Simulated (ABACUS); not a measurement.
A self-consistent single point of WSe2 (P1, 12 atoms in the cell; from Materials Project mp-1821, changed as shown).

```
WSe2
1.0
    3.31993     0.00000     0.00000
    0.00000     5.75029     0.00000
    0.00000     0.00000    13.73719
W Se
4 8
Direct
  0.52416   0.16530   0.75235
  0.02000   0.34112   0.25223
  0.02006   0.67615   0.75264
  0.51277   0.82313   0.24710
  0.99204   0.33833   0.86906
  0.48638   0.16533   0.12592
  0.50236   0.16205   0.36954
  0.98447   0.33394   0.63028
  0.48369   0.83107   0.87232
  0.99186   0.66490   0.13039
  0.98540   0.66722   0.36926
  0.49682   0.83147   0.62890
```

Method: LDA (PW92), numerical atomic orbitals DZP (confined pseudo-atomic orbitals with Gaussian additions; energy shift 0.003 Ry), PseudoDojo 0.4 standard norm-conserving LDA (tails mended) pseudopotentials (ABACUS).

ABACUS settings:

- basis: DZP numerical atomic orbitals, energy shift 0.003 Ry
- KPT: Gamma 6 4 2 0 0 0
- basis_type: lcao
- dft_functional: PWLDA
- ecutwfc: 100 Ry
- smearing_method: fd
- smearing_sigma: 0.00367493 Ry
- potentials: PseudoDojo 0.4 standard norm-conserving LDA (tails mended)
- symmetry: 1
- ks_solver: scalapack_gvx
- scf_nmax: 100
- scf_thr: 1.0e-06
- mixing_type: broyden
- mixing_beta: 0.4

Results:

Number of valence electrons: 184
Number of bands: 111
Number of k-points after the program's reduction: 28
Size of the basis: 304
Number of SCF iterations: 12
Free energy E − TS: -34648.1423 eV
Top of the valence band (on the code's own zero): 11.66 eV
Gap on the k-point mesh: 1.00 eV
Pressure: -1.84 GPa
Largest force (vector length): 2.356 eV/Å

Forces (eV/Å):
```json
[
 {"atom": "W1", "Fx": "-2.182", "Fy": "-0.083", "Fz": "-0.792"},
 {"atom": "W2", "Fx": "-1.435", "Fy": "-1.344", "Fz": "-1.045"},
 {"atom": "W3", "Fx": "-1.895", "Fy": "-0.805", "Fz": "-1.145"},
 {"atom": "W4", "Fx": "-1.536", "Fy": "1.305", "Fz": "0.558"},
 {"atom": "Se5", "Fx": "1.026", "Fy": "-0.084", "Fz": "0.854"},
 {"atom": "Se6", "Fx": "0.826", "Fy": "0.138", "Fz": "0.741"},
 {"atom": "Se7", "Fx": "0.522", "Fy": "0.000", "Fz": "0.041"},
 {"atom": "Se8", "Fx": "1.148", "Fy": "0.202", "Fz": "0.151"},
 {"atom": "Se9", "Fx": "1.238", "Fy": "0.482", "Fz": "0.780"},
 {"atom": "Se10", "Fx": "0.744", "Fy": "-0.244", "Fz": "-1.091"},
 {"atom": "Se11", "Fx": "0.881", "Fy": "0.149", "Fz": "0.795"},
 {"atom": "Se12", "Fx": "0.663", "Fy": "0.285", "Fz": "0.153"}
]
```

Stress (GPa, positive for compression):
```
-2.72   0.28   0.19
 0.28  -3.04   0.09
 0.19   0.09   0.24
```

Gaps are taken between levels on the mesh.

For comparison: a first run was changed to give this one (atoms moved at random), and from it to this one the free energy rises by 46.3 meV/atom, the pressure goes from -3.09 to -1.84 GPa, the largest force goes from under 0.1 to 2.36 eV/Å and the gap on the mesh goes from 1.211 to 1.003 eV.

Spin-orbit coupling is left out, which matters for bands and gaps with elements this heavy. The atom-centred basis is finite, which shifts total energies, pressures, gaps and forces against plane waves. Forces above 1 eV/Å remain at this geometry, of which the finite basis can carry a part. The structure comes from a collection of computed structures, made at another level of theory; the collection holds predicted forms beside known ones.

Cost on one core: very roughly 100 core-seconds.

The atomic orbitals were generated for these runs; they are not ABACUS's published sets and were checked against plane waves on a few crystals only.

“Tails mended”: in these copies of the files the far tail of each local potential was reset to the Coulomb form.
